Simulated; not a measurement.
# Calculated with an electronic-structure code: LaSi$_{2}$Ru$_{2}$, relaxation

The input file (plane waves):

```yaml
crystal:
  lattice:
    - [0.0, 4.227706, 0.0]
    - [4.227706, 0.0, 0.0]
    - [2.113853, 2.113853, -4.984858]
  atoms:
    - { symbol: La, position: [0.0, 0.0, 0.0] }
    - { symbol: Ru, position: [0.75, 0.25, 0.5] }
    - { symbol: Ru, position: [0.25, 0.75, 0.5] }
    - { symbol: Si, position: [0.375, 0.375, 0.25] }
    - { symbol: Si, position: [0.625, 0.625, 0.75] }
  symmetry: { tolerance: 0.0003 }
kpoints:
  mp_grid: { grid: [7, 7, 7], shift: [0, 0, 0] }
magnetization:
  spin_polarized: false
scf:
  occupations: { method: fermi_dirac }
  lower_state_search: "off"
hamiltonian:
  pseudopotentials: { kind: paw }
  xc: pbe
basis:
  ecutwfc: 420
  fft_grid_basis: typed
relax:
  max_steps: 80
  cell: { p_target: 0.0 }
output:
  forces: true
  stress: true
  eigenvalues: true
  bader: true
  populations: true
  elf: true
  write_potential: true
  volumetric_format: npy
  dos:
    e_range: [-12, 8]
    de: 0.05
    projected: { site_lists: { La: [La], Ru: [Ru], Si: [Si] } }
checkpoint:
  read: saved_state
```

The command:

```bash
dft run input.yaml --threads 2 --pin off --max-ram 2560MiB --backend cpu --events-out ev --progress --plain --runs-dir out
```

Origin of the cell: a database entry, scaled a little.

The smearing width isn't typed, so it takes its default of 0.1 eV.

The saved state is a converged single point of the same cell.

Steps («new basis» is an SCF on plane waves selected anew at the same cell):

```
step  ΔF (meV/atom)  max force component (eV/Å)  P (GPa)  volume (Å³)  SCF iterations   step was
   1            0.0                       1.520    -2.22        89.10               6   accepted
   2          -29.6                       0.552    -0.43        88.76               6   accepted
   3          -38.7                       0.114     0.09        89.49               6   accepted
   4          -39.0                       0.014    -0.13        89.89               6   accepted
   5          -39.0                       0.009     0.12        89.79               6   accepted
   6          -39.0                       0.000     0.00        89.85               6   accepted
   7          -39.1                       0.000     0.00        89.85               8  new basis
```

Step 1, with forces in eV/Å:

```xyz
5
Lattice="0.000 4.228 0.000 4.228 0.000 0.000 2.114 2.114 -4.985" Properties=species:S:1:pos:R:3:forces:R:3 pbc="T T T" step=1
La    0.000    0.000    0.000    0.000    0.000    0.000
Ru    2.114    4.228   -2.492    0.000    0.000    0.000
Ru    4.228    2.114   -2.492    0.000    0.000    0.000
Si    2.114    2.114   -1.246    0.000    0.000   -1.520
Si    4.228    4.228   -3.739    0.000    0.000    1.520
```

Step 2, with forces in eV/Å:

```xyz
5
Lattice="0.000 4.266 0.000 4.266 0.000 0.000 2.133 2.133 -4.878" Properties=species:S:1:pos:R:3:forces:R:3 pbc="T T T" step=2
La    0.000    0.000    0.000    0.000    0.000    0.000
Ru    2.133    4.266   -2.439    0.000    0.000    0.000
Ru    4.266    2.133   -2.439    0.000    0.000    0.000
Si    2.133    2.133   -1.297    0.000    0.000   -0.552
Si    4.266    4.266   -3.581    0.000    0.000    0.552
```

Step 3, with forces in eV/Å:

```xyz
5
Lattice="0.000 4.240 0.000 4.240 0.000 0.000 2.120 2.120 -4.979" Properties=species:S:1:pos:R:3:forces:R:3 pbc="T T T" step=3
La    0.000    0.000    0.000    0.000    0.000    0.000
Ru    2.120    4.240   -2.489    0.000    0.000    0.000
Ru    4.240    2.120   -2.489    0.000    0.000    0.000
Si    2.120    2.120   -1.369    0.000    0.000   -0.114
Si    4.240    4.240   -3.610    0.000    0.000    0.114
```

Step 4, with forces in eV/Å:

```xyz
5
Lattice="0.000 4.242 0.000 4.242 0.000 0.000 2.121 2.121 -4.995" Properties=species:S:1:pos:R:3:forces:R:3 pbc="T T T" step=4
La    0.000    0.000    0.000    0.000    0.000    0.000
Ru    2.121    4.242   -2.497    0.000    0.000    0.000
Ru    4.242    2.121   -2.497    0.000    0.000    0.000
Si    2.121    2.121   -1.386    0.000    0.000   -0.014
Si    4.242    4.242   -3.608    0.000    0.000    0.014
```

Step 5, with forces in eV/Å:

```xyz
5
Lattice="0.000 4.239 0.000 4.239 0.000 0.000 2.119 2.119 -4.997" Properties=species:S:1:pos:R:3:forces:R:3 pbc="T T T" step=5
La    0.000    0.000    0.000    0.000    0.000    0.000
Ru    2.119    4.239   -2.498    0.000    0.000    0.000
Ru    4.239    2.119   -2.498    0.000    0.000    0.000
Si    2.119    2.119   -1.388    0.000    0.000    0.009
Si    4.239    4.239   -3.609    0.000    0.000   -0.009
```

Step 7, with forces in eV/Å:

```xyz
5
Lattice="0.000 4.240 0.000 4.240 0.000 0.000 2.120 2.120 -4.997" Properties=species:S:1:pos:R:3:forces:R:3 pbc="T T T" step=7
La    0.000    0.000    0.000    0.000    0.000    0.000
Ru    2.120    4.240   -2.499    0.000    0.000    0.000
Ru    4.240    2.120   -2.499    0.000    0.000    0.000
Si    2.120    2.120   -1.388    0.000    0.000    0.000
Si    4.240    4.240   -3.609    0.000    0.000    0.000
```

- Free energy lowered by: 39.1 meV/atom
- Volume change: 0.84 %
- Final pressure: 0.00 GPa
- Relaxation steps listed: 7

Caveats: no moments, though an odd count or open d shells may carry them; no spin-orbit coupling, though heavy elements are present; the relaxation held the start's symmetry, so the end may be a saddle point.

The run took 40 s on 2 threads of Arm Neoverse V2, on a shared host, peak memory 0.46 GiB, from a saved density.
